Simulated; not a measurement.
Input file for the program:

Input:
```yaml
crystal:
  lattice:
    - [3.4368881746, 0.0, 0.0]
    - [0.0, 3.4368881746, 0.0]
    - [0.0, 0.0, 3.4368881746]
  atoms:
    - { symbol: Sc, position: [0.5, 0.5, 0.5] }
    - { symbol: Ag, position: [0.0, 0.0, 0.0] }
kpoints:
  mp_grid: { grid: [9, 9, 9] }
  band_path:
    path:
      - [[0.0, 0.0, 0.0], [0.0, 0.5, 0.0], [0.5, 0.5, 0.0], [0.0, 0.0, 0.0], [0.5, 0.5, 0.5], [0.0, 0.5, 0.0]]  # Γ-X-M-Γ-R-X
      - [[0.5, 0.5, 0.5], [0.5, 0.5, 0.0]]  # R-M
    npoints: 12
basis: { xc_grid: 2 }
hamiltonian:
  xc: pbe
  pseudopotentials: { paw: { folder: ./paw }, kind: paw_fr }
magnetization: { noncollinear: true, spin_orbit: true }
scf:
  n_extra_bands: 12
  convergence: { dr2_threshold: 0.0000000001 }
  occupations: { method: gaussian, width: 0.05 }
output: { eigenvalues: true }
```

Output (shortened):

```
Pseudopotential: Sc, paw, valence charge 11
Pseudopotential: Ag, paw, valence charge 19
Functional definition: PBE
non-collinear run that drives no moment, with spin-orbit …
Crystal: 2 atoms, lattice volume = 40.597 Å³
Basis set: ecut = 420 eV, 751 PW (Γ), exchange–correlation on 48×48×48 points (8 copies of the dense FFT grid, shifted against one another)
Bands: 42, of which v1, the nominal top of the filled ones, is band 30 counted from 1 (29 counted from 0)
Symmetry: 48 space group operations + 48 with time reversal
k-points: 35 of 729
Projection manifold: j_resolved (fully-relativistic pseudo-atomic orbitals)
SCF iter   1: F=—  HF=-9732.155972 eV  |F-HF|=—  |Δ(HF+E_count)|=         —  Δρ=1.87e-1  dr2=2.12e1  dr2_m=0.00e0 (ungated)  ethr=3.10e-3  |M|=0.00e0 ∫|m|=0.00e0 μB  |m|>n=0.0e0 m-floor=0.0e0 τ_xc=0.0e0  β_m=0.30  ⟨swp⟩=8.3  Hψ=3626  notcnv=0  defer=4
preconditioner: auto → Kerker (q_TF=auto, 2.594 Å⁻¹)
spin=Noncollinear: Kerker preconditioning applied to the charge; magnetization (m_x, m_y, m_z) channels mix plain (no charge-response kernel on spin).
SCF iter   2: F=—  HF=-9729.562782 eV  |F-HF|=—  |Δ(HF+E_count)|=    2.59e0  Δρ=3.91e-2  dr2=8.37e-1  dr2_m=0.00e0 (ungated)  ethr=3.10e-3  |M|=0.00e0 ∫|m|=0.00e0 μB  |m|>n=0.0e0 m-floor=0.0e0 τ_xc=0.0e0  β_m=0.33  ⟨swp⟩=2.2  Hψ=1539  notcnv=0  defer=152
SCF iter   3: F=—  HF=-9729.433752 eV  |F-HF|=—  |Δ(HF+E_count)|=   1.29e-1  Δρ=2.30e-2  dr2=1.99e-1  dr2_m=0.00e0 (ungated)  ethr=2.79e-3  |M|=0.00e0 ∫|m|=0.00e0 μB  |m|>n=0.0e0 m-floor=0.0e0 τ_xc=0.0e0  β_m=0.61  ⟨swp⟩=2.0  Hψ=975  notcnv=0  defer=186
SCF iter   4: F=—  HF=-9729.416311 eV  |F-HF|=—  |Δ(HF+E_count)|=   1.74e-2  Δρ=8.47e-3  dr2=2.85e-2  dr2_m=0.00e0 (ungated)  ethr=6.63e-4  |M|=0.00e0 ∫|m|=0.00e0 μB  |m|>n=0.0e0 m-floor=0.0e0 τ_xc=0.0e0  β_m=0.74  ⟨swp⟩=2.0  Hψ=1015  notcnv=0  defer=190
SCF iter   5: F=—  HF=-9729.413991 eV  |F-HF|=—  |Δ(HF+E_count)|=   2.32e-3  Δρ=3.43e-3  dr2=6.31e-3  dr2_m=0.00e0 (ungated)  ethr=9.51e-5  |M|=0.00e0 ∫|m|=0.00e0 μB  |m|>n=0.0e0 m-floor=0.0e0 τ_xc=0.0e0  β_m=0.84  ⟨swp⟩=2.0  Hψ=959  notcnv=0  defer=190
SCF iter   6: F=—  HF=-9729.412928 eV  |F-HF|=—  |Δ(HF+E_count)|=   1.06e-3  Δρ=6.23e-4  dr2=3.09e-4  dr2_m=0.00e0 (ungated)  ethr=2.10e-5  |M|=0.00e0 ∫|m|=0.00e0 μB  |m|>n=0.0e0 m-floor=0.0e0 τ_xc=0.0e0  β_m=0.92  ⟨swp⟩=2.1  Hψ=852  notcnv=0  defer=190
SCF iter   7: F=—  HF=-9729.412875 eV  |F-HF|=—  |Δ(HF+E_count)|=   5.37e-5  Δρ=1.21e-4  dr2=1.11e-5  dr2_m=0.00e0 (ungated)  ethr=1.03e-6  |M|=0.00e0 ∫|m|=0.00e0 μB  |m|>n=0.0e0 m-floor=0.0e0 τ_xc=0.0e0  β_m=0.96  ⟨swp⟩=2.0  Hψ=778  notcnv=0  defer=190
SCF iter   8: F=—  HF=-9729.412859 eV  |F-HF|=—  |Δ(HF+E_count)|=   1.54e-5  Δρ=4.80e-5  dr2=1.88e-6  dr2_m=0.00e0 (ungated)  ethr=3.71e-8  |M|=0.00e0 ∫|m|=0.00e0 μB  |m|>n=0.0e0 m-floor=0.0e0 τ_xc=0.0e0  β_m=0.98  ⟨swp⟩=1.8  Hψ=716  notcnv=0  defer=190
SCF iter  11: F=-9729.412867 eV  HF=-9729.412867 eV  |F-HF|=2.18e-11  |Δ(HF+E_count)|=  2.36e-11  Δρ=2.84e-7  dr2=3.63e-11  dr2_m=0.00e0 (ungated)  ethr=1.00e-12  |M|=0.00e0 ∫|m|=0.00e0 μB  |m|>n=0.0e0 m-floor=0.0e0 τ_xc=0.0e0  ⟨swp⟩=7.9  Hψ=2304  notcnv=0
SCF 1 converged in 11 iterations: F = -9729.412867 eV  dr2 = 3.63e-11
NSCF: frozen V_eff on 74 k-points
SCF converged after 11 iterations
Magnetization: |M| = 0.0000 μB,  M = (+0.0000, +0.0000, +0.0000) μB
Absolute magnetization: 0.0000 μB (∫|m|)
  site 0: m = (+0.0000, +0.0000, +0.0000) μB, |m| = 0.0000 μB  (R = 1.23 Å)
  site 1: m = (+0.0000, +0.0000, +0.0000) μB, |m| = 0.0000 μB  (R = 1.23 Å)
Free energy (F): -9729.412867 eV
Harris-Foulkes:  -9729.412867 eV  (|F-HF|=2.18e-11)
Internal energy: -9729.410065 eV  (E = F + TS)
E sigma→0 (E₀):  -9729.411466 eV
Entropy (-TS):   -0.002802 eV (-1.401 meV/atom)
Fermi energy:    13.159493 eV
--- Per-component energies (eV) ---
  E_band       = -457.026961
  E_kinetic    = 670.631617
  E_local      = -3307.003789  (includes V_loc(G=0)·N_el)
  E_nonlocal   = 173.715336
  E_hartree    = 1491.237219
  E_xc         = -244.635041
  E_vxc        = -306.502860  (∫ρ·V_xc dr)
  E_paw        = -4946.244751  (= ΣΔE_a)
  E_vpaw       = -670.341878  (= ΣTr[D̂ρ^β])
  E_aug_tail   = 0.000407  (compensation charges beyond the density's cutoff)
  E_ewald      = -3567.111063
  E_smearing   = -0.002802  (= −TS)
  E_closure    = 0.000000  (closes the sum)
  Σ components = -9729.412867   (vs F -9729.412867, Δ=0.00e0)
  [band-id]    e_kinetic+e_local+e_nonlocal+2·e_hartree+e_vxc+e_vpaw+e_augmentation_tail = -457.026728   (vs E_band -457.026961, Δ=2.33e-4)
--- Band table (eV; the first three rows and the last of 35) ---
  k-point 0: bands = ["-79.3375", "-79.3375", "-46.3235", "-46.3235", "-41.2100", "-41.2100", "-41.2100", "-41.2100", "-36.9594", "-36.9594", "-15.8452", "-15.8452", "-15.3337", "-15.3337", "-15.3337", "-15.3337", "6.4595", "6.4595", "7.5249", "7.5249", …
  k-point 1: bands = ["-79.3375", "-79.3375", "-46.3237", "-46.3237", "-41.2110", "-41.2110", "-41.2100", "-41.2100", "-36.9580", "-36.9580", "-15.8497", "-15.8497", "-15.3439", "-15.3439", "-15.3326", "-15.3326", "6.6429", "6.6429", "7.5557", "7.5557", …
  k-point 2: bands = ["-79.3374", "-79.3374", "-46.3244", "-46.3244", "-41.2133", "-41.2133", "-41.2097", "-41.2097", "-36.9546", "-36.9546", "-15.8620", "-15.8620", "-15.3687", "-15.3687", "-15.3299", "-15.3299", "7.1369", "7.1369", "7.6349", "7.6349", …
  k-point 34: bands = ["-79.3365", "-79.3365", "-46.3292", "-46.3292", "-41.2189", "-41.2189", "-41.2189", "-41.2189", "-36.9297", "-36.9297", "-15.9404", "-15.9404", "-15.4353", "-15.4353", "-15.4353", "-15.4353", "7.7151", "7.7151", "7.7367", "7.7367", …
```

Cost: around 17 core-seconds (rough) on shared cores.

Space group Pm-3m (CsCl type). The cell is a constructed one: a structure type filled with these elements; the Crystallography Open Database files this formula in space group No. 221, but the cells were not matched. Whether it is the stable phase at ambient conditions was not checked. The PBE relaxation kept the symmetry of its start; whether a distortion lowers the energy is not shown. No spin polarisation was allowed.

Potentials: the earlier of the program's two PAW sets.

The program is a plane-wave DFT code.
